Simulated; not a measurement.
# CdAg under strains and displacements

Computed with an electronic-structure code, DFT PBE, scalar-relativistic, plane waves, PAW.

Plane waves to 420 eV, a k mesh through Γ of 8×14×14 on the computed 2-atom cell and Gaussian smearing (0.10 eV); no spin polarisation.

Reference cell:

```xyz
2
Lattice="4.7595 0.0000 0.0000 0.0000 1.4754 2.7002 0.0000 -1.4754 2.7002" Properties=species:S:1:pos:R:3 pbc="T T T"
Cd    2.3798    0.0000    3.5673
Ag    0.0000    0.0000    1.8331
```

Each variant moves atoms of this cell by the vectors given, if any (Å), and then applies a symmetric strain (tensor components, Cartesian axes). The reference cell isn't relaxed at this level. Energies are per atom at zero smearing, counted from the lowest variant. Pressure is positive in compression.

1. strain (xx yy zz yz xz xy, %) -1.42 3.12 0.92 -0.03 2.27 3.00; moves: Cd1 (-0.201, -0.107, 0.102); Ag2 (0.201, 0.107, -0.102)
2. strain (xx yy zz yz xz xy, %) 2.49 -2.09 0.19 3.00 0.94 0.29; moves: Cd1 (-0.014, -0.134, 0.067); Ag2 (0.014, 0.134, -0.067)
3. strain (xx yy zz yz xz xy, %) 0.37 0.01 1.55 4.00 0.80 -0.66; moves: Cd1 (0.029, 0.124, -0.215); Ag2 (-0.029, -0.124, 0.215)
4. strain (xx yy zz yz xz xy, %) 1.42 0.08 1.74 -0.03 0.58 -0.21; moves: Cd1 (-0.056, 0.004, 0.021); Ag2 (0.056, -0.004, -0.021)

```tsv
variant	ΔE (meV/atom)	P (GPa)	largest force (eV/Å)	gap on mesh (eV)	space group
1	?	?	?	?	?
2	29.3	3.52	0.41	0	P1
3	39.6	2.49	0.71	0	P1
4	0.0	0.62	0.50	0	P1
```

Question: Give the withheld rows.

Answer:
```tsv
variant	ΔE (meV/atom)	P (GPa)	largest force (eV/Å)	gap on mesh (eV)	space group
1	256.7	9.84	2.88	0	P1
```

Cost: 4 timed runs behind this (PBE single point; inputs of 2 atoms) needed 88 s to 2 min of wall time each, on one thread (processor not recorded). The program was a development build.
